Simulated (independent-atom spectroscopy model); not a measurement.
## PrZn₁₁: photoelectron survey

Material: PrZn₁₁, density 7.641 g/cm³ (from a DFT-relaxed cell). Simulated without chemical shifts from Dirac-Slater cross sections, dipole angular factors and TPP-2M paths; analyser transmission is flat. The TPP-2M gap parameter is set to 0, which shortens the paths if the solid is an insulator. Listed are full shells bound by more than 14 eV, with kinetic energy above 150 eV and area above 1 % of the strongest (a doublet is listed only if both partners pass the cuts on binding and kinetic energy, and then whole if its stronger partner passes 1 %); Auger lines and the 2s levels of N, O and F are left out, and shallow levels are bands in real solids.

Conditions: photon energy 1253.6 eV, 54.7° between source and analyser.

```
binding energy (eV)  assignment  relative intensity
               88.6    Zn 3p3/2                28.1
               91.4    Zn 3p1/2                14.5
              115.1       Pr 4d                10.0
              139.8       Zn 3s                14.0
              217.6    Pr 4p3/2                 3.6
              236.3    Pr 4p1/2                 1.6
              304.5       Pr 4s                 1.3
              928.8    Pr 3d5/2                18.9
              948.3    Pr 3d3/2                12.4
             1021.8    Zn 2p3/2               100.0
             1044.9    Zn 2p1/2                48.5
```

Task: How do the shares of the listed intensity compare with the atomic fractions?

Result: Zn: 81.1 % of the intensity, 91.7 % of the atoms; Pr: 18.9 % of the intensity, 8.3 % of the atoms. Subshell cross sections and mean free paths differ from peak to peak.
